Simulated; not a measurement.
CoO:
```
CoO
1.0
    2.74817     0.00000     0.00000
   -1.37409     2.37999     0.00000
    0.00000     0.00000     5.35195
Co O
2 2
Direct
  0.00000   0.00000   0.00000
  0.00000   0.00000   0.50000
  0.33333   0.66667   0.25000
  0.66667   0.33333   0.75000
```
The run is spin-polarised; directions of the spins, atom by atom: ↑ ↓ 0 0.

Relaxed with PBEsol. Special points in fractions of this cell's reciprocal vectors: Γ (0.000, 0.000, 0.000); M (0.500, 0.000, 0.000); K (0.333, 0.333, 0.000); A (0.000, 0.000, 0.500); L (0.500, 0.000, 0.500); H (0.333, 0.333, 0.500).

Question: List the band energies nearest the Fermi level at these points for the unnamed program at the PBEsol level (PAW).

Answer: In eV from the Fermi level; about four levels below and three above (degenerate sets whole), none deeper than 8.9 eV; … stands for higher levels left out; points with the same levels are listed once.

```tsv
k	below	above
Γ ↑	-2.10 -2.10 -0.67 -0.58 -0.58	1.46 1.46 1.64
M ↑	-1.94 -1.65 -1.62 -0.78	0.25 0.44 1.75
K ↑	-2.32 -2.32 -2.04 -1.82 -1.82	0.03 0.12 0.12
A ↑	-0.80 -0.80 -0.77 -0.77	1.11 1.11 4.10
L ↑	-1.93 -1.71 -0.90 -0.70	0.23 0.31 1.27
H ↑	-1.52 -1.52 -0.27 -0.27 -0.03	1.92 1.92 …
```

Space group P6_3/mmc (NiAs type). The start of the workflow was typed in or built on a structure type; neither database checked (COD, Materials Project) lists it. It is not the phase usual at ambient conditions (space group No. 225). The PBEsol relaxation kept the symmetry of its start, as lowered by the spin order; whether a distortion lowers the energy is not shown. The final state is antiferromagnetic, chosen from 5 collinear starts compared on coarse meshes (ties went to the first, and starts can fall back to one state), not a proven ground state. No Hubbard U is applied. The compound may be a true metal, but semilocal functionals without U, or a wrong spin order, can also close a gap. Point labels and valley counts follow the cell and symmetry of the run, lower than the named group.

Potentials: the earlier of the program's two PAW sets. The files were generated under PBE; for other functionals the program regenerates the frozen cores, and for LDA and PBEsol the local potential too.
